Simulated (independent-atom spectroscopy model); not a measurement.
Calculated for a thin film: kinematic factor at the mean atomic weight, Rutherford cross section in the laboratory frame with L'Ecuyer screening, area = atoms × cross section. Energy loss, isotope splitting and nuclear resonances are left out, resolution is ideal, and atoms about as light as the ion give no peak. Conditions: 0.1 MeV ¹H ions, scattering angle 150°.

Q: Which composition gives this spectrum?

```tsv
energy (keV)	relative intensity
57.9	0.98
79.0	85.8
88.6	100.0
94.3	91.1
```

In this model the signal per atom, relative to the largest, is 0.0108 for the peak at 57.9, 0.0785 for the peak at 79.0, 0.274 for the peak at 88.6, 1.00 for the peak at 94.3.

A. LiCuP₄O₁₂
B. Li₄CuP₆O₁₈
C. Li₂CuPO₄
D. Li₅CuP₂O₈

A: A. Assignments: 57.9 Li, 79.0 O, 88.6 P, 94.3 Cu. Intensity over signal per atom gives Li 0.98/0.0108 ≈ 91, O 85.8/0.0785 ≈ 1100, P 100.0/0.274 ≈ 360, Cu 91.1/1.00 ≈ 91, in the ratio 1 : 12 : 4 : 1.
